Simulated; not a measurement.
## Data sheet: SrZrO3 (DFT)

SrZrO3:
```
SrZrO3
1.0
    4.13682     0.00000     0.00000
    0.00000     4.13682     0.00000
    0.00000     0.00000     4.13682
Sr Zr O
1 1 3
Direct
  0.50000   0.50000   0.50000
  0.00000   0.00000   0.00000
  0.00000   0.50000   0.00000
  0.50000   0.00000   0.00000
  0.00000   0.00000   0.50000
```

Space group Pm-3m (No. 221), cubic perovskite; conventional cell a = 4.1368 Å, b = 4.1368 Å, c = 4.1368 Å, α = 90.00°, β = 90.00°, γ = 90.00°.

Method: DFT-HSE06 with PAW potentials. Structure relaxed to zero pressure with the same functional. Other levels are named where they apply.

Cell and energy:

```yaml
volume_per_atom: 14.16 Å³
density: 5.32 g/cm³
```

Electronic structure:

```yaml
band_gap: 4.89 eV (indirect)
valence_band_maximum: at R
conduction_band_minimum: at Γ
smallest_direct_gap_on_the_standard_path: 5.28 eV
Gap with spin–orbit coupling: 4.85 eV (at the special points and the edges found without it)
```

Mechanics:

```yaml
Bulk modulus (Birch–Murnaghan fit): 168 GPa
Pressure derivative B′: 4.2
```

Charges:

```yaml
bader_charges: Sr +1.66, Zr +2.70, O -1.45 e
```

The first step of the workflow began from a Materials Project structure, measured or hypothetical; the Crystallography Open Database files this formula in space group No. 221, but the cells were not matched. Its standing as an ambient phase is unchecked. The cell was relaxed with HSE06 under the symmetry of its start; whether a distortion lowers the energy is not shown. No spin polarisation was allowed. The hybrid was solved on a coarse mesh, the path and, where they were found, the r²SCAN edge points; its band edges are the extreme levels among these. Scalar-relativistic: spin–orbit coupling is off unless named, which matters more the heavier the elements.

Potentials: the later of the program's two PAW sets.
